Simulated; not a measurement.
## Property card for two-dimensional FSi

FSi:
```
FSi
1.0
    3.96688     0.00000     0.00000
   -1.98344     3.43542     0.00000
    0.00000     0.00000    34.00000
Si F
2 2
Cartesian
  0.00000   2.29028  16.64975
  1.98344   1.14514  17.35025
  0.00000   2.29028  15.02226
  1.98344   1.14514  18.97774
```
Free-standing layer in the xy plane with vacuum along z and no interaction between images.

Method: plane-wave PAW PBE. Lattice and atoms are relaxed at this level; other levels are named.

### Structure

```json
{
 "In-plane lattice": "a = 3.967 Å",
 "distance_between_the_outermost_nuclei": "3.96 Å"
}
```

### Electronic structure

```json
{
 "band_gap": "0.68 eV (direct)",
 "valence_band_maximum": "at Γ",
 "conduction_band_minimum": "at Γ",
 "Ionisation potential (Kohn–Sham)": "6.44 eV",
 "Electron affinity (Kohn–Sham)": "5.76 eV",
 "Electron effective mass, in the valley at Γ": "0.16 mₑ",
 "Hole effective mass, in the valley at Γ": "band 1: 0.68 mₑ; band 2: 0.10 mₑ"
}
```

Space group P-3m1 (capped honeycomb (chair)-type). The layer was typed in or built on a layer type; whether it exists free-standing was not checked. Symmetry was held in the PBE relaxation; its stability against distortions is not shown here.

Potentials: the later of the program's two PAW sets.
